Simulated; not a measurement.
The relaxed structure here is a generated cell of Ru: the first start was made by placing the elements on the sites of a structure type, and the end was not matched to a known phase here, so it may be hypothetical. Known forms of Ru include space group No. 194.

A relaxed structure of Ru. These are r2SCAN (plane waves to 500 eV, PAW, scalar-relativistic) values and carry that method's errors.

```xyz
8
Lattice="5.0272 0.0000 0.0000 0.0000 4.5781 0.0000 -1.3022 0.0000 4.8617" Properties=species:S:1:pos:R:3 pbc="T T T"
Ru     2.0814     1.5591     4.1922
Ru     0.9925     3.8482     3.1003
Ru     4.0957     3.0337     1.4401
Ru     0.2804     0.7447     0.9907
Ru     1.6436     3.0190     0.6694
Ru     2.7325     0.7299     1.7614
Ru    -0.3707     1.5444     3.4215
Ru     3.4446     3.8334     3.8710
```

**Question.** Determine the symmetry and give the standard cell with its independent sites.

**Answer.** Space group P2₁/c (No. 14); a = 5.027 Å, b = 4.578 Å, c = 5.033 Å, α = γ = 90.00°, β = 104.99°

```csv
atom,site,symmetry,x,y,z
Ru,4e,1,0.6374,0.1594,0.3623
Ru,4e,1,0.1086,0.1627,0.2038
```

**Question.** Give the shortest distances between elements (the closest pairs, up to four, under 3.6 Å).

**Answer.** Ru–Ru 2.54 Å.

- Volume per atom: 13.99 Å³
- Band gap: zero (metallic)
- Density of states at the Fermi level: about 0.99 states/eV/atom (0.05 eV Fermi–Dirac broadening, 10×10×10 k-mesh)

The calculation was run without spin polarisation, so magnetism was not tested.

It was reached from a disturbed copy of a Pa-3 (No. 205) cell, against which it lies -0.16 eV/atom.
